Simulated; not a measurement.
CaF2 in space group P6_3/mmc (No. 194; Ca on 2c, F on 4f), the unnamed program at the PBEsol level (PAW). The conduction-band minimum lies at Γ, with 1 equivalent valley. Second derivatives d²E/dk² of the lowest band at one valley (eV·Å²), along Cartesian directions:

```csv
direction,d²E/dk²
[100],14.73
[010],14.73
[001],10.28
[110],14.73
[101],12.51
[011],12.51
```

Task: Find the principal effective masses, the density-of-states mass and the conductivity mass.

Result: Off-diagonal terms follow from H_xy = H[110] − (H_xx + H_yy)/2, and m*/mₑ = 7.620 eV·Å² over each eigenvalue: 0.52, 0.52, 0.74. One valley's DOS mass (m₁m₂m₃)^(1/3) = 0.58, conductivity mass 3/(Σ 1/mᵢ) = 0.58 mₑ.

Task: What effective density of states Nc follows at 300 K for parabolic valleys?

Result: Nc = 2.509e19 × 1 × (0.58)^(3/2) ≈ 1.1e19 cm⁻³.

The start of the workflow was typed in or built on a structure type; neither database checked (COD, Materials Project) lists it. It is not the phase usual at ambient conditions (space group No. 225). The cell was relaxed with PBEsol under the symmetry of its start; its stability against distortions is not shown here.

Potentials: the earlier of the program's two PAW sets. The files were generated under PBE; for other functionals the program regenerates the frozen cores, and for LDA and PBEsol the local potential too.

Edges and masses are those of Kohn–Sham bands, whose gap is no quasiparticle gap.
